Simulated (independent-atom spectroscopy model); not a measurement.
**Ion backscattering of YbB₁₂**

Material: YbB₁₂, density 4.844 g/cm³ (from a cell in the Crystallography Open Database). Simulated ion backscattering from a thin film (Rutherford cross sections with L'Ecuyer screening, mean atomic weights, no energy loss or resonances); ideal resolution, and atoms about as light as the ion give no peak.

Conditions: 1.5 MeV ⁴He ions, scattering angle 160°.

```tsv
energy (keV)	assignment	relative intensity	kinematic factor	cross section (b/sr)
331	B	4.7	0.2209	0.0463
1371	Yb	100.0	0.9142	11.8
```
